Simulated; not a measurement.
LaAlO3:
```cif
data_AlLaO3
_chemical_formula_sum 'La1 Al1 O3'
_space_group_name_H-M_alt 'P 1'
_space_group_IT_number 1
_cell_length_a 3.77152
_cell_length_b 3.77152
_cell_length_c 3.77152
_cell_angle_alpha 90.000
_cell_angle_beta 90.000
_cell_angle_gamma 90.000
loop_
_space_group_symop_operation_xyz
  'x, y, z'
loop_
_atom_site_label
_atom_site_type_symbol
_atom_site_fract_x
_atom_site_fract_y
_atom_site_fract_z
_atom_site_occupancy
La1 La 0.50000 0.50000 0.50000 1
Al1 Al 0.00000 0.00000 0.00000 1
O1 O 0.00000 0.50000 0.00000 1
O2 O 0.50000 0.00000 0.00000 1
O3 O 0.00000 0.00000 0.50000 1
```

Relaxed with PBEsol.

Question: Which orbitals make up the states near the band edges in PBEsol (plane waves, PAW)?

Answer: Top 1 eV of the valence band: O 2p 91 %. Bottom 1 eV of the conduction band: La 4f 80 %, La 5d 16 %. Projections are on Löwdin-orthogonalised atomic valence shells; empty p or d shells of many metals are not among them.

Question: Tabulate the density of states.

Answer: States/eV per cell of 5 atoms, in 0.25 eV bins, energy from the valence-band maximum.

```
E (eV)  total  O 2p  La 4f  La 5d
------  -----  ----  -----  -----
-7.88    0.00  0.00   0.00   0.00
-7.63    0.02  0.01   0.00   0.00
-7.38    0.14  0.10   0.00   0.00
-7.13    0.23  0.17   0.01   0.00
-6.88    0.33  0.23   0.01   0.01
-6.63    0.44  0.31   0.01   0.01
-6.38    0.60  0.42   0.01   0.02
-6.13    0.79  0.56   0.01   0.04
-5.88    1.18  0.84   0.01   0.06
-5.63    1.46  1.04   0.01   0.09
-5.38    1.21  0.86   0.01   0.08
-5.13    0.89  0.64   0.01   0.06
-4.88    0.58  0.42   0.01   0.04
-4.63    1.07  0.77   0.01   0.09
-4.38    2.34  1.71   0.02   0.18
-4.13    1.98  1.47   0.02   0.18
-3.88    2.33  1.75   0.02   0.19
-3.63    2.86  2.19   0.03   0.22
-3.38    3.08  2.38   0.03   0.22
-3.13    1.34  1.07   0.01   0.08
-2.88    2.89  2.30   0.03   0.22
-2.63    7.33  5.79   0.05   0.91
-2.38    5.22  4.20   0.07   0.57
-2.13    3.10  2.57   0.06   0.27
-1.88    4.30  3.69   0.09   0.26
-1.63    2.90  2.56   0.08   0.11
-1.38    3.32  2.85   0.14   0.18
-1.13    4.47  3.95   0.13   0.21
-0.88    4.36  3.91   0.11   0.20
-0.63    3.90  3.54   0.09   0.14
-0.38    4.67  4.33   0.09   0.11
-0.13    2.69  2.51   0.07   0.06
0.12     0.00  0.00   0.00   0.00
0.37     0.00  0.00   0.00   0.00
0.62     0.00  0.00   0.00   0.00
0.87     0.00  0.00   0.00   0.00
1.12     0.00  0.00   0.00   0.00
1.37     0.00  0.00   0.00   0.00
1.62     0.00  0.00   0.00   0.00
1.87     0.00  0.00   0.00   0.00
2.12     0.00  0.00   0.00   0.00
2.37     0.00  0.00   0.00   0.00
2.62     0.00  0.00   0.00   0.00
2.87     0.00  0.00   0.00   0.00
3.12     0.00  0.00   0.00   0.00
3.37     0.00  0.00   0.00   0.00
3.62     0.11  0.00   0.01   0.09
3.87     0.34  0.01   0.08   0.24
4.12     0.97  0.02   0.45   0.45
4.37    11.01  0.12   9.92   0.81
4.62    14.37  0.17  13.86   0.23
4.87    23.54  0.33  22.67   0.34
5.12     5.99  0.37   5.46   0.13
5.37     0.76  0.07   0.45   0.23
5.62     0.88  0.09   0.33   0.43
```

Space group Pm-3m (cubic perovskite). This is a known high-temperature phase of the composition, computed here at zero pressure and temperature. The cell was relaxed with PBEsol under the symmetry of its start. At this level the phase is dynamically unstable (imaginary phonons). Spin–orbit coupling is left out wherever it is not named.

Potentials: the earlier of the program's two PAW sets. The files were generated under PBE; for other functionals the program regenerates the frozen cores, and for LDA and PBEsol the local potential too.
